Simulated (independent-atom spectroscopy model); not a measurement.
## Ion backscattering of Ga₂Fe₂Bi₂O₉

Material: Ga₂Fe₂Bi₂O₉, density 6.824 g/cm³ (from a DFT-relaxed cell). Simulated ion backscattering from a thin film (Rutherford cross sections with L'Ecuyer screening, mean atomic weights, no energy loss or resonances); ideal resolution, and atoms about as light as the ion give no peak.

Input settings:

```yaml
task: "rbs"
elements: ["Ga", "Fe", "Bi", "O"]
counts: [2, 2, 2, 9]
density: 6.824   # g/cm^3
ion: "He"
ion_energy: 1.0   # MeV
scattering_angle: 160   # deg
```

Conditions: 1 MeV ⁴He ions, scattering angle 160°.

| energy (keV) | assignment | relative intensity | kinematic factor | cross section (b/sr) |
| --- | --- | --- | --- | --- |
| 371 | O | 3.8 | 0.3708 | 0.312 |
| 757 | Fe | 10.0 | 0.7569 | 3.66 |
| 800 | Ga | 14.2 | 0.8001 | 5.21 |
| 928 | Bi | 100.0 | 0.9284 | 36.6 |
